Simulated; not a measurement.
Relaxed Mg$_{2}$Si (antifluorite type, space group Fm-3m):

```xyz
3
Lattice="0.0000 3.1822 3.1822 3.1822 0.0000 3.1822 3.1822 3.1822 0.0000" Properties=species:S:1:pos:R:3 pbc="T T T"
Si     0.0000     0.0000     0.0000
Mg     1.5911     1.5911     1.5911
Mg     4.7733     4.7733     4.7733
```

A phonon eigenvector at Γ is frozen into this cell: atom i moves by Q times the vector below, so Q is the largest atomic displacement, in Å. The cell is held. It is one choice among 3 degenerate patterns.

```
atom      x      y       z
----  -----  -----  ------
Mg2   0.000  0.000   1.000
Mg3   0.000  0.000  -1.000
```

Atoms not listed stay in place.

All values below come from PBE (plane waves to 420 eV, PAW, scalar-relativistic). k mesh 9×9×9 (Γ-centred), Fermi-Dirac smearing 0.05 eV. The energy includes the smearing's −TS. Compression counts positive. As the smearing reaches across the gap at some points, energies and forces of such displacements shift with the k mesh and the smearing. Mg2Si was relaxed with its symmetry unable to fall. The PAW data are the program's earlier set. ΔE is measured from the undisplaced structure.

```
Q (Å)   ΔE (eV/cell)  −dE/dQ from forces (eV/Å)  P (GPa)
------  ------------  -------------------------  -------
-0.180         0.196                      2.283      1.0
-0.150         0.134                      1.847      0.7
-0.120         0.085                      1.445      0.4
-0.090         0.047                      1.066      0.2
-0.060         0.021                      0.703      0.1
-0.030         0.005                      0.349      0.0
0.000          0.000                      0.000      0.0
0.030          0.005                     -0.349      0.0
0.060          0.021                     -0.703      0.1
0.090          0.047                     -1.066      0.2
0.120          0.085                     -1.445      0.4
0.150          0.134                     -1.847      0.7
0.180          0.196                     -2.283      1.0
```

Key numbers:

| Quantity | Result |
|---|---|
| Energy at Q = 0.180 Å | 196 meV/cell |
| Space group of the distorted cell | Immm (No. 71), lowered from Fm-3m |
| Symmetry of the curve | even: the same for both signs |
| Shape of the curve | a single well with its minimum at or next to zero displacement |
| Harmonic wavenumber from the curvature (finite differences) | 255 cm⁻¹ |
| Wavenumber by perturbation theory (DFPT, on another k mesh) | 255 cm⁻¹ |

(For displaced atoms, the force is minus the slope of the energy, and its curvature is a force constant, which sets phonon frequencies.)
